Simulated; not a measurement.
TaP in space group I4_1md (No. 109; Ta on 4a, P on 4a) under volume change, plane-wave PAW PBEsol, shape and atoms relaxed at each volume.

```csv
V (Å³/atom),E − E(relaxed) (meV/atom),P (GPa)
14.055,(withheld),(withheld)
14.518,41.9,15.29
14.981,(withheld),(withheld)
15.445,0.0,0.00
15.908,9.0,-6.04
16.371,34.1,-11.22
16.835,73.1,-15.65
```

Question: What belongs in the gaps?

Answer: 
- 14.981, E − E(relaxed) (meV/atom): 9.9
- 14.981, P (GPa): 7.06
- 14.055, E − E(relaxed) (meV/atom): 99.7
- 14.055, P (GPa): 24.88

Question: What does a third-order Birch–Murnaghan fit give for V₀, B₀ and B′?

Answer: V₀ = 15.45 Å³/atom, B₀ = 217 GPa, B′ = 4.1.

The workflow started from a Materials Project entry (that database holds measured and hypothetical structures alike); the Crystallography Open Database copy checked does not list it. COD files the formula under space group No. 141. Its standing as an ambient phase is unchecked. The cell was relaxed with PBEsol under the symmetry of its start; its stability against distortions is not shown here. The run is not spin-polarised. Spin–orbit coupling is left out wherever it is not named.

Potentials: the earlier of the program's two PAW sets. The files were generated under PBE; for other functionals the program regenerates the frozen cores, and for LDA and PBEsol the local potential too.
